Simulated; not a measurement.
Ge:
```
CELL_PARAMETERS angstrom
      5.28153     0.00000     0.00000
      0.00000     5.28153     0.00000
      0.00000     0.00000     5.28153
ATOMIC_POSITIONS crystal
  Ge 0.25000 0.00000 0.50000
  Ge 0.75000 0.00000 0.50000
  Ge 0.00000 0.50000 0.25000
  Ge 0.00000 0.50000 0.75000
  Ge 0.50000 0.25000 0.00000
  Ge 0.50000 0.75000 0.00000
  Ge 0.00000 0.00000 0.00000
  Ge 0.50000 0.50000 0.50000
```

Relaxed with LDA. Special points in fractions of this cell's reciprocal vectors: Γ (0.000, 0.000, 0.000); X (0.000, 0.500, 0.000); M (0.500, 0.500, 0.000).

Task: List the band energies nearest the Fermi level at these points for LDA in a plane-wave PAW code.

Result: In eV from the Fermi level; about four levels below and three above (degenerate sets whole), none deeper than 8.9 eV; points with the same levels are listed once. The Fermi level is that of an 8×8×8 k-mesh (11.15 eV on the program's scale); a 12×12×12 mesh puts it at 11.19 eV, so the pair at 0.02 eV at X lies at the Fermi level within the mesh error, and its side isn't settled.

| k | below | above |
|---|---|---|
| Γ | -0.57 -0.57 -0.57 -0.06 | 2.97 2.97 2.97 |
| X | -1.93 -1.93 -0.82 -0.82 | 0.02 0.02 0.65 0.65 |
| M | -4.03 -4.03 -3.29 -0.47 -0.41 | 0.30 0.30 0.40 0.40 |

Space group Pm-3n (A15 (β-W type)). The cell is a constructed one: a structure type filled with these elements; neither database checked (COD, Materials Project) lists it. It is not the phase usual at ambient conditions (space group No. 227). The LDA relaxation kept the symmetry of its start. At this level the phase is dynamically unstable (imaginary phonons). Scalar-relativistic: spin–orbit coupling is off unless named, which matters more the heavier the elements.

Potentials: the earlier of the program's two PAW sets. The files were generated under PBE; for other functionals the program regenerates the frozen cores, and for LDA and PBEsol the local potential too.
